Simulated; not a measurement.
## Relaxing an invented BI3 structure

Level of theory: DFT PBE, scalar-relativistic, plane waves, PAW. Cutoff 420 eV, Gaussian smearing, Γ-centred meshes. Cell and atoms relax first on a coarse mesh and then on a finer one. In between, the cell is made exact in the group found at 0.06 Å. In metals the finer mesh still leaves noise of several meV/atom or more. The steps can't lower the symmetry of their start. No spin polarisation.

A trial structure of BI3 was built thus: random cell by space group and Wyckoff sites (P4mm, No. 99). Its size is a rough estimate.

```
B I
1.0
     4.11079    0.00000    0.00000
     0.00000    4.11079    0.00000
     0.00000    0.00000    9.62057
B I
1 3
Direct
  0.00000 0.00000 0.42512
  0.50000 0.00000 0.23467
  0.00000 0.50000 0.23467
  0.50000 0.50000 0.48255
```

Energies over the elements count from the elements' standard structures at the same level, with no fitted energy shifts.

**Question.** Describe the relaxed structure.

**Answer.** The symmetry stays P4mm (No. 99). The volume per atom grows by 15.2 %, from 40.6 to 46.8 Å³. The shortest distance goes from 2.75 Å (B–I) to 3.10 Å (B–I and I–I). The energy falls by about 0.63 eV/atom (the start's value is from the coarse mesh). The end is written in a standard setting, so origin, axes and order of atoms can differ from the start's. Conventional cell: a = 4.388 Å, c = 9.730 Å. B is surrounded by 4 I at 3.10 Å; I on a site of symmetry 2mm is surrounded by 4 I at 3.10 Å; I on a site of symmetry 4mm is surrounded by 4 B at 3.10 Å.

```xyz
4
Lattice="4.3879 0.0000 0.0000 0.0000 4.3879 0.0000 0.0000 0.0000 9.7299" Properties=species:S:1:pos:R:3 pbc="T T T"
B     0.0000    0.0000    5.7092
I     2.1940    0.0000    0.9844
I     0.0000    2.1940    0.9844
I     2.1940    2.1940    5.7201
```

**Question.** Give its energy and gap.

**Answer.** The formation energy is +1.09 eV/atom. The gap on the 8×8×4 mesh of the 4-atom cell is 0 eV (a metal).

A positive value: parting into the elements would lower its energy.

The last run used Gaussian smearing of 0.01 eV. Weakly bound directions are ill-defined at this level, which has no dispersion term. These runs have no spin–orbit coupling, which can matter for I. The cell is a metal run without spin; a magnetic state may lie lower. The reference form of I is held partly by dispersion forces, which this level lacks. A structure relaxed within its symmetry needn't be a true minimum.

Wall times with 4 atoms in the input, where recorded: PBE single point, 7.4 s; PBE cell relaxation (3 runs), 83 s to 4.2 min each. They ran on one thread of Arm Neoverse V1. Launch command: `dft run input.yaml --threads 1 --pin off --max-ram 2048MiB --backend cpu --events-out ev --progress --plain --runs-dir out`. This isn't a like-for-like benchmark. The hosts were shared with other jobs. The program was a development build.
